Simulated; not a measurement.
**TiRe: a sweep of one setting**

```
Ti Re
1.0
     3.11800    0.00000    0.00000
     0.00000    3.11800    0.00000
     0.00000    0.00000    3.11800
Ti Re
1 1
Cartesian
  1.5590 1.5590 1.5590
  0.0000 0.0000 0.0000
```

Atom numbers follow the list: Ti1, Re2.

The cell is COD entry 1523516, as deposited and not checked against the literature; nothing was relaxed.

Spin polarisation is left out, and whether a magnetic state lies lower isn't shown here.

Spin–orbit coupling is left out, though it moves levels of the heavy atoms by tenths of an eV or more.

Level of theory: DFT, PBE, all-electron LAPW, scalar-relativistic.

Numerical set-up: a Γ-centred 13×13×13 k mesh, Fermi–Dirac smearing of 0.05 eV, basis error target 1 meV/atom, no spin polarisation. One setting is then changed at a time.

```csv
filling,energy at zero smearing less the base's (meV/atom),P (GPa),cutoff chosen (eV)
Fermi–Dirac 0.05 eV (base),0.0,-0.23,269
tetrahedron,-0.4,–,269
cold 0.15 eV,-0.2,-0.31,269
Gaussian 0.2 eV,0.4,?,269
Fermi–Dirac 0.01 eV,-0.1,?,269
Methfessel–Paxton 0.2 eV,0.1,-0.31,269
```

(1) What belongs in the row "Fermi–Dirac 0.01 eV", column "P (GPa)"?

(2) Fill in "P (GPa)" for the row "Gaussian 0.2 eV".

Answers

(1) -0.39.

(2) -0.08.

Timing: 6 timed runs behind this (inputs of 2 atoms) took 6.7 to 29 s of wall time each (median 7 s), on one thread of AMD EPYC 9R45 (Zen 5), where recorded. Some hosts were shared, and the program was a development build.
